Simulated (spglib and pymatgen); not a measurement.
Space group Pm-3m (No. 221); a = b = c = 4.000 Å, α = β = γ = 90.00°

| atom | site | symmetry | x | y | z |
|---|---|---|---|---|---|
| Tl | 1a | m-3m | 0.0000 | 0.0000 | 0.0000 |
| Br | 1b | m-3m | 0.5000 | 0.5000 | 0.5000 |

Do the factor-group analysis of the Γ-point phonons.

Point group m-3m, 2 atoms in the primitive cell, 6 modes. Γ = 2T1u. Acoustic: T1u. IR active: T1u. Raman active: none. Silent: none. (Labels as in phonopy's character tables, standard setting.)

The structure is the DFT-relaxed one (GGA, GGA+U or r2SCAN) of Materials Project entry mp-22875. (spglib and pymatgen; tolerance 0.01 Å.)
